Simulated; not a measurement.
A short materials screen. The energy that a pulse needs to warm a small volume, and the thermal time constant, scale with heat capacity per volume.

MgO serves as the reference. A cube of 20 nm edge is warmed by 100 K from 300 K, with the heat capacity held at its 300 K value. All rows have a gap.

Where the numbers come from: C_V, highest phonon, zero-point energy, vibrational entropy: PBE, harmonic phonons over the whole zone; volume per atom: PBE, relaxed cell.

Started from generated or typed cells, with no claim that the phase is known: 4H-CdSe. Runs started from generated or typed cells of the structure named: MgO; AlN. Not checked to be the ambient phase: 6H-ZnS; SiC (P6₃mc, hP16). Run without spin polarisation: FeS2. Spin–orbit coupling is left out unless named.

```
crystal                     C_V at 300 K (J/(K·mol of atoms))  V (Å³/atom)  highest phonon (cm⁻¹)  zero-point energy (meV/atom)  vibrational entropy at 300 K (J/(K·mol of atoms))
--------------------------  ---------------------------------  -----------  ---------------------  ----------------------------  -------------------------------------------------
6H-ZnS                                                   22.7        20.17                    327                            38                                               30.4
FeS2 (Pnnm)                                              20.6        13.56                    456                            58                                               18.2
MgO (rock salt), reference                               19.0         9.62                    678                            70                                               14.7
AlN (wurtzite)                                           15.5        10.65                    882                            95                                               10.7
SiC (P6₃mc, hP16)                                        13.8        10.50                    943                           108                                                8.7
4H-CdSe                                                  24.2        29.74                    190                            21                                               44.4
```

The figures follow from the printed values by these rules: share of the Dulong–Petit value = C_V/24.94; C per volume = C_V/(0.6022 V); energy = C per volume × edge³ × ΔT, with 1 nm³ = 10⁻²¹ cm³.

Q: Work out share of 3R, heat capacity per volume and energy for 4H-CdSe.

A: 
- share of 3R: 100 × 24.2/24.94 = 97 %
- heat capacity per volume: 24.2/(0.6022 × 29.74) = 1.351 J/(K·cm³)
- energy: 1.351 × 20³ × 100 × 10⁻⁶ = 1.1 fJ

Q: Rank all rows by heat capacity per volume, lowest first.

A: The same steps for every row:

```tsv
crystal	share of 3R (%)	C per volume (J/(K·cm³))	energy (fJ)
6H-ZnS	91	1.869	1.5
FeS2 (Pnnm)	83	2.523	2.0
MgO (rock salt), reference	76	3.280	2.6
AlN (wurtzite)	62	2.417	1.9
SiC (P6₃mc, hP16)	55	2.182	1.7
4H-CdSe	97	1.351	1.1
```

By heat capacity per volume (lowest first): 4H-CdSe (1.351 ± 0.073), 6H-ZnS (1.869 ± 0.10), SiC (P6₃mc, hP16) (2.182 ± 0.12), AlN (2.417 ± 0.13) ≈ FeS2 (2.523 ± 0.14), MgO (3.280 ± 0.18). The ± follows from allowances picked for this note (C_V 2 %, volume per atom 4 %, 3 % for the model), carried to first order and added in quadrature; ≈ joins neighbours closer than their two ± added in quadrature. On this figure 5 of 5 candidates do clearly better than the reference.

Q: How does share of 3R vary with zero-point energy across these crystals?

A: Share of 3R falls with zero-point energy in these rows (rank correlation −1.00 over 6 rows). The usual reason: stiff, high-frequency modes are frozen out at room temperature.

Constant-volume harmonic values; C_P is higher, by little in stiff crystals and by several percent in soft ones. Where several phases of a formula are at hand, those over 0.1 eV/atom above the lowest were not drawn (by r²SCAN where it compared them, else by the largest value; a layered or molecular lowest phase counts only with a dispersion term); other phases could lie lower still. Rows were sampled with a lean to familiar crystals, related or not, whatever their agreement with measurement; tables with many equal figures were not kept. Limits of the draw: crystals with a gap; no unfamiliar magnets, and cubic perovskites only if shown or known to be stable. As a rule kept out of such tables: 4f compounds, open-shell compounds run without a Hubbard term, cells found unstable in the tests at hand, cells close to a higher symmetry, and runs set to a pressure or over 12 % in volume from the crystal's fullest run.
